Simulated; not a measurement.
Input:

Input:
```yaml
crystal:
  lattice:
    - [1.9929790748, -5.1700806756, 0.0]
    - [1.9929790748, 5.1700806756, 0.0]
    - [0.0, 0.0, 5.7058313858]
  atoms:
    - { symbol: Y, position: [0.3054093464, 0.6945906536, 0.25] }
    - { symbol: Y, position: [0.6945906536, 0.3054093464, 0.75] }
    - { symbol: Al, position: [0.0, 0.0, 0.5] }
    - { symbol: Al, position: [0.0, 0.0, 0.0] }
    - { symbol: Si, position: [0.4011426857, 0.5988573143, 0.75] }
    - { symbol: Si, position: [0.5988573143, 0.4011426857, 0.25] }
kpoints:
  mp_grid: { grid: [11, 11, 7] }
hamiltonian:
  xc: r2scan
  pseudopotentials: { kind: paw }
scf:
  occupations: { method: gaussian, width: 0.05 }
relax:
  f_tol: 0.01
  max_steps: 60
  cell: { stress_tol: 0.015 }
output: { eigenvalues: true }
```

Output (shortened):

```
Pseudopotential: Y, paw, valence charge 11
Pseudopotential: Al, paw, valence charge 3
Pseudopotential: Si, paw, valence charge 4
Functional definition: r2SCAN
Crystal: 6 atoms, lattice volume = 117.584 Å³
Basis set: ecut = 500 eV, 3005 PW (Γ), exchange–correlation on 180×180×180 points (64 copies of the dense FFT grid, shifted against one another)
Bands: 24, of which v1, the nominal top of the filled ones, is band 18 counted from 1 (17 counted from 0)
Symmetry: 8 space group operations
Space group: Cmcm (ITA 63), of the structure as read, at distance tolerance 4.9e-5 Å
k-points: 144 of 847
SCF iter   1: F=—  HF=-10082.341252 eV  |F-HF|=—  |Δ(HF+E_count)|=         —  Δρ=4.83e-3  dr2=3.03e-2  dr2_τ=2.85e-2  ethr=1.77e-3  ⟨swp⟩=6.6  Hψ=18001  notcnv=0  defer=1
preconditioner: auto → Kerker (q_TF=auto, 2.240 Å⁻¹)
SCF iter   2: F=—  HF=-10082.465710 eV  |F-HF|=—  |Δ(HF+E_count)|=   1.24e-1  Δρ=3.50e-3  dr2=2.04e-2  dr2_τ=1.26e-4  ethr=8.41e-5  ⟨swp⟩=2.0  Hψ=7557  notcnv=0  defer=219
SCF iter   3: F=—  HF=-10082.465088 eV  |F-HF|=—  |Δ(HF+E_count)|=   6.22e-4  Δρ=5.09e-4  dr2=5.56e-4  dr2_τ=2.36e-4  ethr=5.66e-5  ⟨swp⟩=2.8  Hψ=6063  notcnv=0  defer=219
SCF iter   4: F=—  HF=-10082.465504 eV  |F-HF|=—  |Δ(HF+E_count)|=   4.16e-4  Δρ=2.45e-4  dr2=9.11e-5  dr2_τ=1.42e-6  ethr=1.54e-6  ⟨swp⟩=2.1  Hψ=4708  notcnv=0  defer=219
SCF iter   5: F=—  HF=-10082.465490 eV  |F-HF|=—  |Δ(HF+E_count)|=   1.42e-5  Δρ=4.14e-5  dr2=2.60e-6  dr2_τ=1.75e-7  ethr=2.53e-7  ⟨swp⟩=2.0  Hψ=4717  notcnv=0  defer=219
SCF iter   6: F=—  HF=-10082.465492 eV  |F-HF|=—  |Δ(HF+E_count)|=   2.31e-6  Δρ=1.55e-5  dr2=4.32e-7  dr2_τ=1.34e-8  ethr=7.22e-9  ⟨swp⟩=2.5  Hψ=5386  notcnv=0  defer=219
SCF iter   7: F=-10082.465492 eV  HF=-10082.465492 eV  |F-HF|=3.31e-9  |Δ(HF+E_count)|=   3.15e-7  Δρ=2.97e-6  dr2=1.35e-8  dr2_τ=2.89e-10  ethr=2.78e-10  ⟨swp⟩=9.9  Hψ=16023  notcnv=0
SCF 1 converged in 7 iterations: F = -10082.465492 eV  dr2 = 1.35e-8
relax step   1: F+E_penalty+E_count = -10082.46549235 eV  Δ(F+E_penalty+E_count) = +0.000e0 eV  max|allowed force component| = 1.030e-2 eV/Å  Δτ_max = 0.0000 Å  P = +0.005 GPa  Ω = 117.584 Å³  (7 SCF iters, dr2 threshold 1.00e-7 eV, accepted)
Crystal: 6 atoms, lattice volume = 117.578 Å³
Basis set: ecut = 500 eV, 3001 PW (Γ), exchange–correlation on 180×180×180 points (64 copies of the dense FFT grid, shifted against one another)
iter 1 solved again at ethr=1.24e-7 eV; its pass at ethr=3.10e-3 eV (dr2=4.47e-5 eV) is discarded
SCF iter   1: F=—  HF=-10082.465421 eV  |F-HF|=—  |Δ(HF+E_count)|=         —  Δρ=1.61e-4  dr2=5.67e-5  dr2_τ=8.52e-5  ethr=1.24e-7  ⟨swp⟩=2.4  Hψ=21000  notcnv=0
preconditioner: auto → Kerker (q_TF=auto, 2.240 Å⁻¹)
SCF iter   2: F=—  HF=-10082.465526 eV  |F-HF|=—  |Δ(HF+E_count)|=   1.05e-4  Δρ=9.06e-5  dr2=1.96e-5  dr2_τ=2.47e-7  ethr=1.24e-7  ⟨swp⟩=2.0  Hψ=6034  notcnv=0
SCF iter   3: F=—  HF=-10082.465478 eV  |F-HF|=—  |Δ(HF+E_count)|=   4.88e-5  Δρ=2.46e-5  dr2=8.91e-7  dr2_τ=8.42e-8  ethr=5.45e-8  ⟨swp⟩=2.1  Hψ=4741  notcnv=0
SCF iter   4: F=—  HF=-10082.465478 eV  |F-HF|=—  |Δ(HF+E_count)|=   3.63e-7  Δρ=1.28e-5  dr2=1.67e-7  dr2_τ=1.13e-8  ethr=2.47e-9  ⟨swp⟩=2.6  Hψ=5485  notcnv=0
SCF iter   5: F=-10082.465478 eV  HF=-10082.465478 eV  |F-HF|=2.11e-9  |Δ(HF+E_count)|=   1.31e-7  Δρ=1.45e-6  dr2=2.25e-9  dr2_τ=2.28e-10  ethr=1.20e-10  ⟨swp⟩=4.4  Hψ=12251  notcnv=0
SCF 2 converged in 5 iterations: F = -10082.465478 eV  dr2 = 2.25e-9
relax step   2: F+E_penalty+E_count = -10082.46547802 eV  Δ(F+E_penalty+E_count) = +1.433e-5 eV  max|allowed force component| = 1.471e-2 eV/Å  Δτ_max = 0.0025 Å  P = +0.011 GPa  Ω = 117.578 Å³  energy of the carried Pulay correction = +8.226e-7 eV  (5 SCF …
Crystal: 6 atoms, lattice volume = 117.588 Å³
iter 1 solved again at ethr=3.98e-8 eV; its pass at ethr=3.10e-3 eV (dr2=1.43e-5 eV) is discarded
SCF iter   1: F=—  HF=-10082.465579 eV  |F-HF|=—  |Δ(HF+E_count)|=         —  Δρ=8.82e-5  dr2=1.77e-5  dr2_τ=2.49e-5  ethr=3.98e-8  ⟨swp⟩=2.4  Hψ=20873  notcnv=0
preconditioner: auto → Kerker (q_TF=auto, 2.240 Å⁻¹)
SCF iter   2: F=—  HF=-10082.465608 eV  |F-HF|=—  |Δ(HF+E_count)|=   2.91e-5  Δρ=5.02e-5  dr2=6.26e-6  dr2_τ=7.26e-8  ethr=3.98e-8  ⟨swp⟩=2.0  Hψ=6023  notcnv=0
SCF iter   3: F=—  HF=-10082.465609 eV  |F-HF|=—  |Δ(HF+E_count)|=   1.06e-6  Δρ=1.33e-5  dr2=2.58e-7  dr2_τ=2.54e-8  ethr=1.74e-8  ⟨swp⟩=2.1  Hψ=4732  notcnv=0
SCF iter   4: F=—  HF=-10082.465564 eV  |F-HF|=—  |Δ(HF+E_count)|=   4.55e-5  Δρ=7.07e-6  dr2=5.15e-8  dr2_τ=3.33e-9  ethr=7.17e-10  ⟨swp⟩=2.6  Hψ=5519  notcnv=0
SCF iter   5: F=—  HF=-10082.465564 eV  |F-HF|=—  |Δ(HF+E_count)|=   4.06e-8  Δρ=8.12e-7  dr2=6.77e-10  dr2_τ=7.79e-11  ethr=1.43e-10  ⟨swp⟩=2.4  Hψ=5763  notcnv=0
SCF iter   6: F=—  HF=-10082.465564 eV  |F-HF|=—  |Δ(HF+E_count)|=  6.58e-10  Δρ=4.46e-7  dr2=2.71e-10  dr2_τ=1.41e-11  ethr=1.88e-12  ⟨swp⟩=2.2  Hψ=5736  notcnv=0
SCF iter   7: F=—  HF=-10082.465564 eV  |F-HF|=—  |Δ(HF+E_count)|=  2.40e-10  Δρ=7.64e-8  dr2=8.74e-12  dr2_τ=2.89e-13  ethr=1.00e-12  ⟨swp⟩=2.0  Hψ=4884  notcnv=0
SCF iter   8: F=-10082.465564 eV  HF=-10082.465564 eV  |F-HF|=0.00e0  |Δ(HF+E_count)|=  3.64e-12  Δρ=2.35e-8  dr2=6.21e-13  dr2_τ=6.65e-14  ethr=1.00e-12  ⟨swp⟩=5.0  Hψ=13048  notcnv=0
SCF 3 converged in 8 iterations: F = -10082.465564 eV  dr2 = 6.21e-13
relax step   3: F+E_penalty+E_count = -10082.46556392 eV  Δ(F+E_penalty+E_count) = -7.157e-5 eV  max|allowed force component| = 2.748e-4 eV/Å  Δτ_max = 0.0011 Å  P = +0.002 GPa  Ω = 117.588 Å³  energy of the carried Pulay correction = -4.843e-7 eV  (8 SCF iters, accepted)
Crystal: 6 atoms, lattice volume = 117.588 Å³
iter 1 solved again at ethr=2.47e-7 eV; its pass at ethr=3.10e-3 eV (dr2=8.90e-5 eV) is discarded
SCF iter   1: F=—  HF=-10082.465608 eV  |F-HF|=—  |Δ(HF+E_count)|=         —  Δρ=1.26e-6  dr2=2.63e-10  dr2_τ=1.28e-9  ethr=2.47e-7  ⟨swp⟩=3.0  Hψ=26479  notcnv=0
preconditioner: auto → Kerker (q_TF=auto, 2.240 Å⁻¹)
SCF iter   2: F=—  HF=-10082.465564 eV  |F-HF|=—  |Δ(HF+E_count)|=   4.40e-5  Δρ=6.24e-7  dr2=5.69e-11  dr2_τ=1.20e-10  ethr=1.00e-12  ⟨swp⟩=3.9  Hψ=9153  notcnv=0
SCF iter   3: F=—  HF=-10082.465564 eV  |F-HF|=—  |Δ(HF+E_count)|=  3.89e-10  Δρ=3.02e-7  dr2=1.42e-11  dr2_τ=1.83e-11  ethr=1.00e-12  ⟨swp⟩=1.0  Hψ=3456  notcnv=0
SCF iter   4: F=-10082.465564 eV  HF=-10082.465564 eV  |F-HF|=0.00e0  |Δ(HF+E_count)|=  1.02e-10  Δρ=1.51e-8  dr2=2.18e-13  dr2_τ=3.02e-14  ethr=1.00e-12  ⟨swp⟩=6.3  Hψ=15418  notcnv=0
SCF 4 converged in 4 iterations: F = -10082.465564 eV  dr2 = 2.18e-13
relax step   4: F+E_penalty+E_count = -10082.46556418 eV  Δ(F+E_penalty+E_count) = -2.646e-7 eV  max|allowed force component| = 2.776e-4 eV/Å  Δτ_max = 0.0000 Å  P = +0.002 GPa  Ω = 117.588 Å³  stress off target by 5.96e-3 GPa  SCF on the basis re-selected at …
basis re-selected at this cell: Δ(F+E_penalty+E_count) = -2.646e-7 eV, ΔP =  0.000 GPa vs the last step
the relaxation is at rest under the 8 symmetry operations that the run kept from its start: a minimum is not shown …
SCF converged after 4 iterations
Stability not checked: this state was not tested for a lower state beside it, because too few of the mixer's solves of this state at the end of the SCF gave a …
Free energy (F): -10082.465564 eV
Harris-Foulkes:  -10082.465564 eV  (|F-HF|=0.00e0)
Internal energy: -10082.463958 eV  (E = F + TS)
E sigma→0 (E₀):  -10082.464761 eV
Entropy (-TS):   -0.001606 eV (-0.268 meV/atom)
Fermi energy:    10.032637 eV
--- Per-component energies (eV) ---
  E_band       = -176.326531
  E_kinetic    = 741.075520
  E_local      = -1270.187740  (includes V_loc(G=0)·N_el)
  E_nonlocal   = 167.883691
  E_hartree    = 437.719285
  E_xc         = -515.726412
  E_vxc        = -610.178522  (∫ρ·V_xc dr)
  E_paw        = -7668.446332  (= ΣΔE_a)
  E_vpaw       = -110.793785  (= ΣTr[D̂ρ^β])
  E_aug_tail   = 0.000014  (compensation charges beyond the density's cutoff)
  E_vtau       = 30.435717  (kinetic-family band-sum trace: ∫τ·v_τ [+ j·A + Jᵃ·Aᵃ] dr)
  E_ewald      = -1974.200995
  E_core_change = -0.580989  (= ΣΔE_core)
  E_smearing   = -0.001606  (= −TS)
  E_closure    = 0.000000  (closes the sum)
  Σ components = -10082.465564   (vs F -10082.465564, Δ=0.00e0)
  [band-id]    e_kinetic+e_local+e_nonlocal+2·e_hartree+e_vxc+e_vpaw+e_augmentation_tail+e_vtau = -176.326535   (vs E_band -176.326531, Δ=-4.49e-6)
--- Forces (eV/Å), atoms counted from 1 ---
  atom   1  Y      0.00000000     0.00027759     0.00000000
  atom   2  Y      0.00000000    -0.00027759     0.00000000
  atom   3  Al     0.00000000     0.00000000     0.00000000
  atom   4  Al     0.00000000     0.00000000     0.00000000
  atom   5  Si     0.00000000     0.00018518     0.00000000
  atom   6  Si     0.00000000    -0.00018518     0.00000000
  max |Σ_I F_I| component: 5.55e-17 eV/Å
--- Stress (GPa, compression-positive) ---
        0.005956       0.000000       0.000000
        0.000000      -0.001293       0.000000
        0.000000       0.000000       0.000604
  P = ⅓ Tr σ = 0.0018 GPa (0.018 kbar)
--- Band table (eV; the first three rows and the last of 144) ---
  k-point 0: bands = ["-33.7951", "-33.7578", "-13.3421", "-13.2311", "-13.2282", "-13.1462", "-13.0318", "-13.0293", "-1.1278", "1.6055", "4.5837", "6.4207", "7.0934", "7.3066", "8.0751", "8.1008", "8.8068", "9.2471", "11.0114", "11.3872", "11.9880", …
  k-point 1: bands = ["-33.7933", "-33.7597", "-13.3375", "-13.2336", "-13.2213", "-13.1405", "-13.0432", "-13.0352", "-1.0312", "1.3777", "4.7639", "6.5194", "7.1476", "7.4980", "7.6769", "8.0795", "9.0029", "9.1415", "10.9103", "11.5026", "12.1093", …
  k-point 2: bands = ["-33.7881", "-33.7648", "-13.3232", "-13.2492", "-13.1948", "-13.1244", "-13.0738", "-13.0515", "-0.7504", "0.8508", "5.1901", "6.7706", "7.0537", "7.3141", "7.8836", "8.1261", "8.5031", "9.4603", "10.8428", "11.4810", "11.8378", …
  k-point 143: bands = ["-33.7803", "-33.7723", "-13.3256", "-13.2962", "-13.1498", "-13.1039", "-13.1024", "-13.0757", "0.2276", "0.6846", "4.1163", "4.6673", "7.9699", "8.1489", "8.1856", "8.5085", "9.4104", "9.7831", "11.2115", "11.3251", "11.3513", …
--- Relaxed structure (3 steps of the walk, 2 accepted, 1 SCFs on fresh bases) ---
  F+E_penalty+E_count = -10082.46556418 eV   max|allowed force component| = 2.776e-4 eV/Å   (the final SCF, on the basis selected at the relaxed cell)
  cell:  # Å, volume = 117.5881 Å³
    - [1.994634901237677, -5.1675536278134775, 2.2876829323771315e-19]
    - [1.994634901237677, 5.1675536278134775, -2.2876829323771267e-19]
    - [0.0, -2.5247445630626556e-19, 5.704072123981789]
  atoms:
    - { symbol: Y, position: [0.3054239483609973, 0.6945760516390026, 0.25] }
    - { symbol: Y, position: [0.6945760516390026, 0.3054239483609973, 0.75] }
    - { symbol: Al, position: [0.0, 0.0, 0.5] }
    - { symbol: Al, position: [0.0, 0.0, 0.0] }
    - { symbol: Si, position: [0.40124472098968395, 0.5987552790103159, 0.75] }
    - { symbol: Si, position: [0.5987552790103159, 0.40124472098968395, 0.25] }
```

Cost: very roughly 2.8 core-minutes on shared cores.

The workflow started from a Materials Project entry (that database holds measured and hypothetical structures alike); the Crystallography Open Database files this formula in space group No. 63, but the cells were not matched. Whether it is the stable phase at ambient conditions was not checked. Symmetry was held in the r²SCAN relaxation; its stability against distortions is not shown here. No spin polarisation was allowed. Scalar-relativistic: spin–orbit coupling is off unless named, which matters more the heavier the elements.

Potentials: the later of the program's two PAW sets.

The program is a plane-wave DFT code.
